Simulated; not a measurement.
Given:

BN:
```cif
data_B2N2
_chemical_formula_sum 'B2 N2'
_space_group_name_H-M_alt 'P63/mmc'
_space_group_IT_number 194
_space_group_name_Hall '-P 6c 2c'
_cell_length_a 2.49881
_cell_length_b 2.49881
_cell_length_c 6.60091
_cell_angle_alpha 90.000
_cell_angle_beta 90.000
_cell_angle_gamma 120.000
loop_
_atom_site_label
_atom_site_type_symbol
_atom_site_symmetry_multiplicity
_atom_site_Wyckoff_symbol
_atom_site_fract_x
_atom_site_fract_y
_atom_site_fract_z
_atom_site_occupancy
B1 B 2 c 0.33333 0.66667 0.25000 1
N1 N 2 d 0.66667 0.33333 0.25000 1
```

This is the r²SCAN+D4-relaxed structure.

**Question.** All from the unnamed program at the r²SCAN+D4 level (PAW), unless another level is named. Predict the static dielectric constant ε0 (ions relaxed, cell fixed).

**Answer.** 6.19 (xx = yy), 3.14 (zz).

**Question.** Give the electronic dielectric constant ε∞ (DFPT).

**Answer.** 4.42 (xx = yy), 2.66 (zz).

**Question.** Next, the Born charges (a third of the trace)?

**Answer.** B +2.08, N -2.08 e.

Space group P6_3/mmc. The cell was relaxed with r²SCAN+D4 under the symmetry of its start; phonons on a q-mesh show no instability.

Potentials: the later of the program's two PAW sets.
